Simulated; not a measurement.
# SnSe, first-principles data

SnSe:
```
SnSe
1.0
    0.00000     3.36365     3.36365
    3.36365     0.00000     3.36365
    3.36365     3.36365     0.00000
Se Sn
1 1
Direct
  0.25000   0.25000   0.25000
  0.00000   0.00000   0.00000
```

Space group F-43m (No. 216), zinc blende; conventional cell a = b = c = 6.7273 Å, α = β = γ = 90.00°.

Method: r²SCAN in a plane-wave PAW code. The cell and atoms are relaxed at this level. Other levels are named where they apply.

Cell and energy:

- Volume per atom = 38.06 Å³
- Density = 4.31 g/cm³
- Formation energy from the elements (no fitted shifts) = -0.12 eV/atom

Electronic structure:

* **Electronic character**: no gap, with almost no states at the Fermi level (zero-gap or semimetallic)
* **Density of states at the Fermi level**: 0.01 states/eV per atom (mean over ±0.08 eV)
* **HSE06 gap on the r²SCAN cell**: 0.30 eV (a hybrid on a coarse mesh can open a false gap in a semimetal)
* **Gap with spin–orbit coupling**: none (metallic)

Mechanics:

- Bulk modulus (Birch–Murnaghan fit) = 33.1 GPa
- Pressure derivative B′ = 3.3
- Elastic constants (relaxed ions, GPa) = C11 = 30.7, C12 = 33.4, C44 = -14.7
- Mechanical stability = unstable (C has a negative eigenvalue)

Charges:

Bader charges: Se -0.89, Sn +0.89 e

The start of the workflow was typed in or built on a structure type; neither database checked (COD, Materials Project) lists it. It is not the phase usual at ambient conditions (space group No. 62). The cell was relaxed with r²SCAN under the symmetry of its start. A small band overlap can be real or an error of a semilocal functional. As this level gives no gap, shear constants depend on the k-mesh and smearing (Fermi–Dirac, 0.1 eV here). The references are the lowest solids computed at this level, not always the standard phases. Spin–orbit coupling is left out wherever it is not named.

Potentials: the earlier of the program's two PAW sets. The files were generated under PBE; for other functionals the program regenerates the frozen cores, and for LDA and PBEsol the local potential too.
